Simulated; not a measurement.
Starting cell, Cu3N (ReO3 type, space group Pm-3m):

```
CELL_PARAMETERS angstrom
      3.82686     0.00000     0.00000
      0.00000     3.82686     0.00000
      0.00000     0.00000     3.82686
ATOMIC_POSITIONS crystal
  N  0.00000 0.00000 0.00000
  Cu 0.50000 0.00000 0.00000
  Cu 0.00000 0.00000 0.50000
  Cu 0.00000 0.50000 0.00000
```

Two-dimensional scan of atom 2 (Cu, nearest neighbour N at 1.913 Å; its periodic images, 3.8 Å or more away, move with it): u runs along (1.000, 0.000, 0.000), v along (0.000, 0.000, 1.000) (Cartesian). Cell and other atoms are fixed.

All values below come from PBE (plane waves to 420 eV, PAW, scalar-relativistic). k mesh 7×7×7 (Γ-centred), Fermi-Dirac smearing 0.05 eV. Fu and Fv are the components of the force on the atom. Cu3N is run without spin polarisation. Cu3N was relaxed with its symmetry unable to fall.

| Fv (eV/Å) | u = -0.290 | u = -0.145 | u = 0.000 | u = 0.145 | u = 0.290 |
|---|---|---|---|---|---|
| v = -0.290 | 0.30 | ___ | ___ | ___ | 0.30 |
| v = -0.145 | 0.03 | 0.24 | 0.29 | 0.24 | 0.03 |
| v = 0.000 | 0.00 | 0.00 | 0.00 | 0.00 | 0.00 |
| v = 0.145 | -0.03 | -0.24 | -0.29 | -0.24 | -0.03 |
| v = 0.290 | -0.30 | ___ | ___ | ___ | -0.30 |

Question: Complete the blanks.

Answer: 
- v = -0.290, u = -0.145: 0.62
- v = -0.290, u = 0.000: 0.70
- v = -0.290, u = 0.145: 0.62
- v = 0.290, u = -0.145: -0.62
- v = 0.290, u = 0.000: -0.70
- v = 0.290, u = 0.145: -0.62

(For displaced atoms, the force is minus the slope of the energy, and its curvature is a force constant, which sets phonon frequencies.)
